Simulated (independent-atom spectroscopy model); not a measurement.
## TbAl₆Cu₆: ion backscattering

Material: TbAl₆Cu₆, density 6.288 g/cm³ (from a DFT-relaxed cell). Calculated for a thin film: kinematic factor at the mean atomic weight, Rutherford cross section in the laboratory frame with L'Ecuyer screening, area = atoms × cross section. Energy loss, isotope splitting and nuclear resonances are left out, resolution is ideal, and atoms about as light as the ion give no peak.

Conditions: 2 MeV ⁴He ions, scattering angle 160°.

```
energy (keV)  assignment  relative intensity  kinematic factor  cross section (b/sr)
        1120          Al                19.5            0.5600                 0.223
        1566          Cu               100.0            0.7830                  1.14
        1814          Tb                83.5            0.9069                  5.74
```
